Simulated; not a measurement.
BaF2:
```
CELL_PARAMETERS angstrom
      0.00000     3.02188     3.02188
      3.02188     0.00000     3.02188
      3.02188     3.02188     0.00000
ATOMIC_POSITIONS crystal
  Ba 0.00000 0.00000 0.00000
  F  0.25000 0.25000 0.25000
  F  0.75000 0.75000 0.75000
```

Cartesian axes are those of the cell as given.

**Question.** Give the high-frequency dielectric tensor and the Born effective charge tensors of the independent atoms from DFPT, LDA in a plane-wave PAW code.

**Answer.** 
ε∞:
```
2.47  0.00  0.00
0.00  2.47  0.00
0.00  0.00  2.47
```
Z* of atom 1 (Ba), rows: field, columns: displacement, in e:
```
2.64  0.00  0.00
0.00  2.64  0.00
0.00  0.00  2.64
```
Z* of atom 2 (F), rows: field, columns: displacement, in e:
```
-1.32   0.00   0.00
 0.00  -1.32   0.00
 0.00   0.00  -1.32
```

Space group Fm-3m (fluorite). The LDA relaxation kept the symmetry of its start. Spin–orbit coupling is left out wherever it is not named.

Potentials: the earlier of the program's two PAW sets. The files were generated under PBE; for other functionals the program regenerates the frozen cores, and for LDA and PBEsol the local potential too.
